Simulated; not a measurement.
Ru (dhcp (α-La type), P6_3/mmc), a = b = 2.679 Å, c = 8.607 Å, α = β = 90.00°, γ = 120.00°.

Relaxed with PBEsol.

Decompose the optical modes at the zone centre into irreducible representations, and say which are infrared and Raman allowed.

Point group 6/mmm: Γ_opt = A2u + B1g + B2u + E1u + E2g + E2u. Infrared: A2u, E1u. Raman: E2g.

Assign frequencies (DFPT, PBEsol (plane waves, PAW)).

E2u 110, E2g 142, E1u 161, B2u 202, A2u 227, B1g 235 cm⁻¹.

Subscripts of B labels follow the axes of the standard setting.

The start of the workflow was typed in or built on a structure type. Its sites differ from those of the usual phase in this space group: another stacking or structure type. Symmetry was held in the PBEsol relaxation; of distortions, only those at the zone centre were tested. The run is not spin-polarised. As this level gives no gap, phonon frequencies hold no LO–TO term and depend on the k-mesh and smearing (Fermi–Dirac, 0.1 eV here). Axis ratios of metals converge slowly with the k-mesh, so a and c are less sure than the volume.

Potentials: the earlier of the program's two PAW sets. The files were generated under PBE; for other functionals the program regenerates the frozen cores, and for LDA and PBEsol the local potential too.
